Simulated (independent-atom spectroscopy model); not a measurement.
Microprobe k-ratios of K₃CrO₈

Material: K₃CrO₈, density 2.909 g/cm³ (from a cell in the Crystallography Open Database). k-ratios are calculated against notional pure-element standards by Monte Carlo with 8000 tracks; absorption is included, secondary fluorescence is not, and H to Be give no line. Absorption of lines under 1 keV comes from tables that are poor there, so their k-ratios are uncertain by tens of per cent; lines near an edge of the matrix are ill-defined too.

Input settings:

```yaml
task: "epma"
elements: ["K", "Cr", "O"]
counts: [3, 1, 8]
density: 2.909   # g/cm^3
beam_energy: 15.0   # keV
take_off_angle: 40   # deg
```

Beam 15 keV at normal incidence, take-off angle 40°.

```
 line  mass share (%)  k-ratio  k / mass fraction  escaping fraction  mean depth (nm)
 K Kα            39.5    0.369               0.94               0.95              560
Cr Kα            17.5    0.149               0.85               0.96              480
 O Kα            43.1    0.128               0.30               0.18              680
```

Run: 0.69 s of CPU time on 1 thread of Intel(R) Xeon(R) Processor @ 2.60GHz (shared host), peak memory 0.87 GiB. The time includes the standards where they had not yet been cached.
